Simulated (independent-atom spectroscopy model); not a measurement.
YbSnIr: ion backscattering

Material: YbSnIr, density 12.476 g/cm³ (from a DFT-relaxed cell). Calculated for a thin film: kinematic factor at the mean atomic weight, Rutherford cross section in the laboratory frame with L'Ecuyer screening, area = atoms × cross section. Energy loss, isotope splitting and nuclear resonances are left out, resolution is ideal, and atoms about as light as the ion give no peak.

Input settings:

```yaml
task: "rbs"
elements: ["Yb", "Sn", "Ir"]
counts: [1, 1, 1]
density: 12.476   # g/cm^3
ion: "He"
ion_energy: 2.0   # MeV
scattering_angle: 170   # deg
```

Conditions: 2 MeV ⁴He ions, scattering angle 170°.

```
energy (keV)  assignment  relative intensity  kinematic factor  cross section (b/sr)
        1749          Sn                42.4            0.8747                  3.25
        1825          Yb                82.8            0.9123                  6.35
        1841          Ir               100.0            0.9207                  7.67
```
